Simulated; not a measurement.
A run. Input:

Input:
```yaml
crystal:
  lattice:
    - [0.0, 2.3448700783, 2.3448700783]
    - [2.3448700783, 0.0, 2.3448700783]
    - [2.3448700783, 2.3448700783, 0.0]
  atoms:
    - { symbol: Na, position: [0.0, 0.0, 0.0] }
    - { symbol: H, position: [0.5, 0.5, 0.5] }
kpoints:
  mp_grid: { grid: [10, 10, 10] }
  band_path:
    path:
      - [[0.0, 0.0, 0.0], [0.5, 0.0, 0.5], [0.625, 0.25, 0.625]]  # Γ-X-U
      - [[0.375, 0.375, 0.75], [0.0, 0.0, 0.0], [0.5, 0.5, 0.5], [0.5, 0.25, 0.75], [0.5, 0.0, 0.5]]  # K-Γ-L-W-X
      - [VBM, CBM]
    npoints: 18
basis: { xc_grid: 2 }
hamiltonian:
  xc: lda
  pseudopotentials: { kind: paw }
scf:
  n_extra_bands: 8
  convergence: { dr2_threshold: 0.0000000001 }
  occupations: { method: fixed }
checkpoint: { write: static.run }
output:
  forces: true
  stress: true
  eigenvalues: true
  cutoff_correction: 700 eV
  dos:
    e_range: [-15.0, 12.0]
    de: 0.05
    nscf_kmesh: { grid: [15, 15, 15] }
    projected: { site_lists: { cell: [H, Na] } }
```

Output (shortened):

```
Pseudopotential: Na, paw, valence charge 9
Pseudopotential: H, paw, valence charge 1
Functional definition: SPW92
Crystal: 2 atoms, lattice volume = 25.786 Å³
Basis set: ecut = 420 eV, 531 PW (Γ), exchange–correlation on 48×48×48 points (8 copies of the dense FFT grid, shifted against one another)
Bands: 13, of which v1, the nominal top of the filled ones, is band 5 counted from 1 (4 counted from 0)
Symmetry: 48 space group operations
Space group: Fm-3m (ITA 225), of the structure as read, at distance tolerance 3.0e-5 Å
k-points: 47 of 1000
SCF iter   1: F=—  HF=-1482.701130 eV  |F-HF|=—  |Δ(HF+E_count)|=         —  Δρ=1.25e-2  dr2=3.09e-2  ethr=1.77e-3  ⟨swp⟩=4.2  Hψ=2936  notcnv=0  defer=268
preconditioner: auto → none
SCF iter   2: F=—  HF=-1482.687786 eV  |F-HF|=—  |Δ(HF+E_count)|=   1.33e-2  Δρ=3.14e-3  dr2=2.27e-3  ethr=3.09e-4  ⟨swp⟩=1.7  Hψ=1025  notcnv=0  defer=263
SCF iter   3: F=—  HF=-1482.686923 eV  |F-HF|=—  |Δ(HF+E_count)|=   8.63e-4  Δρ=1.64e-4  dr2=3.24e-6  ethr=2.27e-5  ⟨swp⟩=2.0  Hψ=600  notcnv=0  defer=280
SCF iter   4: F=—  HF=-1482.686926 eV  |F-HF|=—  |Δ(HF+E_count)|=   3.50e-6  Δρ=6.57e-5  dr2=3.03e-7  ethr=3.24e-8  ⟨swp⟩=2.3  Hψ=690  notcnv=0  defer=204
SCF iter   5: F=—  HF=-1482.686925 eV  |F-HF|=—  |Δ(HF+E_count)|=   1.05e-6  Δρ=5.96e-6  dr2=5.89e-9  ethr=3.03e-9  ⟨swp⟩=2.0  Hψ=521  notcnv=0  defer=140
SCF iter   6: F=-1482.686925 eV  HF=-1482.686925 eV  |F-HF|=1.66e-11  |Δ(HF+E_count)|=  2.63e-10  Δρ=7.20e-7  dr2=3.28e-11  ethr=1.00e-12  ⟨swp⟩=7.7  Hψ=3390  notcnv=0
SCF 1 converged in 6 iterations: F = -1482.686925 eV  dr2 = 3.28e-11
NSCF: frozen V_eff on 16 k-points
NSCF: frozen V_eff on 16 k-points
NSCF: frozen V_eff on 16 k-points
NSCF: frozen V_eff on 14 k-points
NSCF: frozen V_eff on 3 k-points
NSCF: frozen V_eff on 6 k-points
NSCF: frozen V_eff on 6 k-points
NSCF: frozen V_eff on 6 k-points
NSCF: frozen V_eff on 6 k-points
NSCF: frozen V_eff on 129 k-points
NSCF: frozen V_eff on 120 k-points
SCF converged after 6 iterations
Free energy (F): -1482.686925 eV
Harris-Foulkes:  -1482.686925 eV  (|F-HF|=1.66e-11)
Internal energy: -1482.686925 eV  (E = F + TS)
E sigma→0 (E₀):  -1482.686925 eV
Estimated correction to a cutoff of 700 eV: -0.001765 eV
Fermi energy:    1.176150 eV
--- Per-component energies (eV) ---
  E_band       = -222.432246
  E_kinetic    = 133.915505
  E_local      = -1298.472241  (includes V_loc(G=0)·N_el)
  E_nonlocal   = 118.067702
  E_hartree    = 463.001934
  E_xc         = -47.049265
  E_vxc        = -61.260547  (∫ρ·V_xc dr)
  E_paw        = -244.994063  (= ΣΔE_a)
  E_vpaw       = -40.685510  (= ΣTr[D̂ρ^β])
  E_aug_tail   = -0.001091  (compensation charges beyond the density's cutoff)
  E_ewald      = -607.296297
  E_core_change = 0.140890  (= ΣΔE_core)
  E_smearing   =  0.000000  (= −TS)
  E_closure    =  0.000000  (closes the sum)
  Σ components = -1482.686925   (vs F -1482.686925, Δ=0.00e0)
  [band-id]    e_kinetic+e_local+e_nonlocal+2·e_hartree+e_vxc+e_vpaw+e_augmentation_tail = -222.432314   (vs E_band -222.432246, Δ=-6.72e-5)
--- Forces (eV/Å), atoms counted from 1 ---
  atom   1  Na     0.00000000     0.00000000     0.00000000
  atom   2  H      0.00000000     0.00000000     0.00000000
  max |Σ_I F_I| component: 0.0 eV/Å
--- Stress (GPa, compression-positive) ---
       -0.001458       0.000000       0.000000
        0.000000      -0.001458       0.000000
        0.000000       0.000000      -0.001458
  P = ⅓ Tr σ = -0.0015 GPa (-0.015 kbar)
--- Band table (eV; the first three rows and the last of 47) ---
  k-point 0: bands = ["-48.4077", "-20.8640", "-20.8640", "-20.8640", "-2.8466", "12.4040", "17.0449", "17.0449", "17.0449", "18.2902", "18.2902", "18.2902", "19.0775"]
  k-point 1: bands = ["-48.4067", "-20.8769", "-20.8655", "-20.8655", "-2.6582", "11.7199", "14.9412", "16.5017", "16.5017", "18.9441", "18.9441", "19.1735", "21.6392"]
  k-point 2: bands = ["-48.4039", "-20.9104", "-20.8694", "-20.8694", "-2.1100", "9.7777", "13.5058", "15.7942", "15.7942", "19.3485", "19.3485", "20.2530", "21.8162"]
  k-point 46: bands = ["-48.3931", "-20.9559", "-20.9333", "-20.9110", "1.1762", "6.5891", "7.7564", "9.8644", "17.6408", "17.7149", "21.4180", "21.9798", "27.0051"]
```

Cost: roughly 5 core-seconds on shared cores.

The cell was relaxed with LDA under the symmetry of its start; phonons on a q-mesh show no instability.

Potentials: the later of the program's two PAW sets.

The program is a plane-wave DFT code.
